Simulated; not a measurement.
## AuCu3-type CmNi₃

Computed with an electronic-structure code (plane waves, PAW, 420 eV cutoff): PBEsol, scalar-relativistic, collinear spin, Γ-centred 8×8×8 mesh, 0.05 eV Gaussian smearing. The datasets are the program's generated set soft_2.

```xyz
4
Lattice="3.9129 0.0000 0.0000 0.0000 3.9129 0.0000 0.0000 0.0000 3.9129" Properties=species:S:1:pos:R:3 pbc="T T T"
Cm    0.0000    0.0000    0.0000
Ni    0.0000    1.9564    1.9564
Ni    1.9564    1.9564    0.0000
Ni    1.9564    0.0000    1.9564
```

The structure was built from a prototype; whether the compound forms in it isn't claimed.

Magnetic state: ferromagnetic, site spin moments Cm 6.41; Ni 0.19 μB.

At this volume the pressure is -9.9 GPa, so the search was stopped short, and this level's equilibrium lies at a smaller volume.

Path: Γ–X–M–Γ–R–X | R–M, with Γ = (0.000, 0.000, 0.000), X = (0.000, 0.500, 0.000), M = (0.500, 0.500, 0.000), R = (0.500, 0.500, 0.500) in reciprocal vectors of the calculation's cell.

Is it a metal or an insulator, and if it has a gap, where are the band edges on this path?

A metal: bands cross the Fermi level.

Bands as a text map, energy in eV from the Fermi level (dashes), each leg drawn with the same width, + spin up, o spin down, # both:
```
  2.86 | o #oo    o  ++++#++o # +  o#+ooo   ###++++++
  2.57 |++##+ oooooo#oooo #o + oooo+ +++oooo + o oooo
  2.29 |o#oo###ooo##ooooo#oo#o#oo##o ####ooo o#oooooo
  2.00 |   oo#o####     +ooo   oooo#o#######oo#ooo   
  1.71 |oo#o  +++####  +ooo#ooo#oooooooo##++o#oo     
  1.43 | o         ########oo o +++#++++    ++++#####
  1.14 |  o                o                   #     
  0.86 |   +                   o  #   #              
  0.57 |   o              +     +   +       ++  o    
  0.29 |    +             o     o               +    
  0.00 |########oo-------+ooo#ooo#o#o#o#ooo#oo#--o---
 -0.29 |#########+###+++#######++++#+##+++##+++#o##++
 -0.57 |++#####+##o#########+++#oo#   +####+   +#+###
 -0.86 |    ###############     ####o#######oo#######
 -1.14 |o###++##++###########o############+##########
 -1.43 |++ oo#+############ ++  ++#####++########++##
 -1.71 |++++++#######++##++++++++##++++#####+++++###+
 -2.00 |    +##############+   +## ++ ++####++ +++###
 -2.29 |   oo#+++##++ o +##o   o###+ +##+#++  ++###oo
 -2.57 |oo##++###++++#+#+++#oo##++ ooo +#+##oooo++#++
 -2.86 |+++ +#++++  o+  o#o +++ oo+++++o+ ++++++ o++ 
 -3.14 |   oo#      +  +++#o   o++o    #        o+   
 -3.43 |ooo+++o    oo     ++ooo+  +o  o#o     oo+    
 -3.71 |+++   +oo##++###   ++++   o#o##++#oooo##o####
 -4.00 |       ++o+     o         ++++    +++++++    
 -4.29 |        o       +        o       +o          
 -4.57 |       o++               +        +o         
 -4.86 |      o+         o                 +         
        Γ      X      M      Γ      R      XR       M
```

Without a U the 5f levels of Cm lie too near the Fermi level, so their share of the states there, and what hangs on it, is overstated. No spin–orbit coupling, a notable omission for heavy elements. The run wasn't fully tested for a lower electronic state. Site moments are of spin, integrated over atomic spheres. Only parallel moments were tried, so the real magnetic order may be another.

The run behind this (4 atoms in its input, 2 SCF iterations) took 26 s (wall time) on 4 threads (processor not recorded). The program was a development build.
